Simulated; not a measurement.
Ba$_{2}$ZnN$_{2}$ in space group I4/mmm (No. 139; Ba on 4e, Zn on 2a, N on 4e), the unnamed program at the PBEsol level (PAW). The conduction-band minimum lies at X, with 2 equivalent valleys. Second derivatives d²E/dk² of the lowest band at one valley (eV·Å²), along Cartesian directions:

| direction | d²E/dk² |
|---|---|
| [100] | 3.348 |
| [010] | 3.348 |
| [001] | 17.85 |
| [110] | 3.525 |
| [101] | 10.60 |
| [011] | 10.60 |

Question: Find the principal effective masses, the density-of-states mass and the conductivity mass.

Answer: Off-diagonal terms follow from H_xy = H[110] − (H_xx + H_yy)/2, and m*/mₑ = 7.620 eV·Å² over each eigenvalue: 0.43, 2.2, 2.4. One valley's DOS mass (m₁m₂m₃)^(1/3) = 1.3, conductivity mass 3/(Σ 1/mᵢ) = 0.93 mₑ.

Question: What effective density of states Nc follows at 300 K for parabolic valleys?

Answer: Nc = 2.509e19 × 2 × (1.3)^(3/2) ≈ 7.4e19 cm⁻³.

The workflow started from a Materials Project entry (that database holds measured and hypothetical structures alike); the Crystallography Open Database files this formula in space group No. 139, but the cells were not matched. Its standing as an ambient phase is unchecked. Symmetry was held in the PBEsol relaxation; its stability against distortions is not shown here. Spin–orbit coupling is left out wherever it is not named.

Potentials: the later of the program's two PAW sets.

Edges and masses are those of Kohn–Sham bands, whose gap is no quasiparticle gap.
